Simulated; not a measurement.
# CdI2-type AcSe2

Method: PBE, scalar-relativistic; no spin polarisation; PAW, 600 eV, 8×8×6 k-mesh, Gaussian smearing of 0.05 eV; PAW files: the program's generated set soft_2.

```
Ac Se
1.0
     4.75045    0.00000    0.00000
    -2.37522    4.11401    0.00000
     0.00000    0.00000    5.50202
Ac Se
1 2
Direct
  0.00000 0.00000 0.00000
  0.33333 0.66667 0.26469
  0.66667 0.33333 0.73531
```

The start was a prototype's sites filled with these elements, not a measured cell.

The cell is relaxed to zero pressure at this level.

The cell has space group P-3m1 (read at 0.01 Å). In it the stress is 0.02, 0.02, 0.02, 0.00, 0.00, 0.00 GPa and the largest force component 0.003 eV/Å. Each change below starts from this cell, without further relaxation. Stress is in GPa, positive in compression, in the order xx, yy, zz, yz, xz, xy; energies are counted from the cell above and are free energies with the smearing's entropy, which match forces and stress in a metal.

Problem. What happens when atom 2 (Se) is moved by 0.02 Å along x?

Solution. The energy changes by 0.6 meV per cell, and the force on it along the shift is -0.055 eV/Å (−F/u = 2.75 eV/Å²). Stress: 0.02, 0.02, 0.03, 0.00, -0.15, 0.12.
```
atom  Fx (eV/Å)      Fy      Fz
 Ac1      0.048   0.001  -0.002
 Se2     -0.055  -0.001   0.004
 Se3      0.007   0.000  -0.002
```

Problem. What happens when atom 2 (Se) is moved by 0.08 Å along y?

Solution. The energy changes by 8.2 meV per cell, and the force on it along the shift is -0.199 eV/Å (−F/u = 2.49 eV/Å²). Stress: 0.54, -0.39, 0.06, -0.58, 0.00, 0.00.
```tsv
atom	Fx (eV/Å)	Fy	Fz
Ac1	0.000	0.173	-0.022
Se2	0.000	-0.199	0.023
Se3	0.000	0.026	-0.001
```
In a harmonic crystal the energy would rise by −½F·u = ½ × 2.49 × 0.08² eV = 8.0 meV, close to the run's value; the rest is anharmonic or numerical.

Problem. What stress follows from an engineering strain of -2 % in xz, atoms carried along?

Solution. 0.01, 0.02, 0.02, 0.01, 0.08, -0.24 GPa; the energy changes by 0.5 meV per cell.
```tsv
atom	Fx (eV/Å)	Fy	Fz
Ac1	0.000	0.000	0.000
Se2	0.103	-0.005	0.006
Se3	-0.103	0.005	-0.006
```
The change of the stress over the strain gives a clamped-atom stiffness of about 4.2 GPa for this component.

Problem. What stress follows from an engineering strain of 2 % in xz, atoms carried along?

Solution. 0.01, 0.02, 0.02, 0.01, -0.08, 0.24 GPa; the energy changes by 0.5 meV per cell.
```
atom  Fx (eV/Å)      Fy      Fz
 Ac1      0.000   0.000   0.000
 Se2     -0.103  -0.005   0.006
 Se3      0.103   0.005  -0.006
```
The change of the stress over the strain gives a clamped-atom stiffness of about 4.2 GPa for this component.

Problem. All atoms and the cell are disturbed at random:
```xyz
3
Lattice="4.7320 -0.0433 0.0010 -2.4035 4.1247 0.0455 0.0011 0.0616 5.5070" Properties=species:S:1:pos:R:3 pbc="T T T"
Ac    0.1659    0.0680   -0.0101
Se   -0.0899    2.7646    1.5130
Se    2.2536    1.3104    4.0506
```
Give the energy change, the stress and the forces.

Solution. 249.0 meV per cell; stress 2.64, 0.30, 1.12, -1.42, -1.23, 0.98 GPa.
```
atom  Fx (eV/Å)      Fy      Fz
 Ac1     -1.615  -0.587   0.436
 Se2      0.440  -0.162   0.028
 Se3      1.175   0.749  -0.464
```

Problem. All atoms and the cell are disturbed at random:
```xyz
3
Lattice="4.8057 0.0019 -0.0236 -2.4012 4.1106 0.0612 -0.0273 0.0661 5.3864" Properties=species:S:1:pos:R:3 pbc="T T T"
Ac   -0.0430    0.1020    0.0278
Se    0.1524    2.5683    1.4309
Se    2.2677    1.5083    3.9653
```
Give the energy change, the stress and the forces.

Solution. 176.3 meV per cell; stress -0.67, 3.39, 1.28, 2.65, -1.57, 1.40 GPa.
```tsv
atom	Fx (eV/Å)	Fy	Fz
Ac1	0.055	-1.080	-0.560
Se2	-0.279	1.051	0.584
Se3	0.224	0.029	-0.024
```

No spin–orbit coupling, a notable omission for heavy elements. The cell is a metal with an odd number of electrons, and spin polarisation wasn't tried. The structure is layered, and this functional has no dispersion term, so the layers' spacing is poorly fixed, often too long, and so is what hangs on it.

Time and hardware: 7 timed runs behind this (PBE single point; inputs of 3 atoms) took 32 to 73 s of wall time each (median 48 s), on 2 threads of Arm Neoverse V2. Launch command: `dft run input.yaml --threads 2 --pin off --max-ram 3072MiB --backend cpu --events-out ev --progress --plain --runs-dir out`. The hosts were shared, and the program was a development build.
